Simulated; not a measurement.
A distorted cell of Mg2Si (antifluorite type, space group Fm-3m):

```
CELL_PARAMETERS angstrom
      0.00000     3.13021     3.38063
      3.13021     0.00000     3.38063
      3.13021     3.13021     0.00000
ATOMIC_POSITIONS crystal
  Si 0.00000 0.00000 0.00000
  Mg 0.25000 0.25000 0.25000
  Mg 0.75000 0.75000 0.75000
```

The numbers are results of r2SCAN (plane waves to 500 eV, PAW, scalar-relativistic), not measurements. k mesh 9×9×9 (Γ-centred), Fermi-Dirac smearing 0.05 eV. The energy includes the smearing's −TS. Stress and pressure are positive under compression. Mg2Si was relaxed with its symmetry unable to fall. The PAW data are the program's earlier set.

### Question
Give the stress tensor in GPa and the pressure.

### Answer
```
   0.58     0.00     0.00
   0.00     0.58     0.00
   0.00     0.00    -7.28
```
The pressure, a third of the trace, is -2.04 GPa.

### Question
It is the relaxed cell deformed to V/V₀ = 1.040, (c/a)/(c/a)₀ = 1.080, c along z, fractional positions held. What is its energy relative to the relaxed cell?

### Answer
33.3 meV/atom.

(A scan under strain: stresses follow from slopes of the energy per volume, elastic moduli from its curvatures.)
